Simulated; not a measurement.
CoPtO2 in space group R-3m (No. 166; Pt on 3a, Co on 3b, O on 6c), r²SCAN in a plane-wave PAW code, all energies at zero smearing, with the estimated change up to a 700 eV cutoff added, with one set of potentials and settings (totals compare only within such a set). Cell of 4 atoms (1 Pt, 1 Co, 2 O): -18804.623 eV.

```tsv
element	reference phase	E (eV/atom)
Pt	Fm-3m, 1 atoms in the cell	-12536.7848
Co	Fm-3m, 1 atoms in the cell, spin-polarised	-5131.5584
O	C2/m, 4 atoms in the cell, spin-polarised	-566.0281
```

Formation energy per atom, worked out: (-18804.623 − 1×(-12536.7848) − 1×(-5131.5584) − 2×(-566.0281))/4 = -1.056 eV/atom (-102 kJ per mol of atoms), at 0 K, without zero-point energy or fitted corrections.

The cell was relaxed with r²SCAN under the symmetry of its start. The workflow began spin-polarised and lost its moments. No Hubbard U is applied. The references are the lowest solids computed at this level, not always the standard phases (solids in place of the gases). Spin–orbit coupling is left out wherever it is not named.

Potentials: the later of the program's two PAW sets.
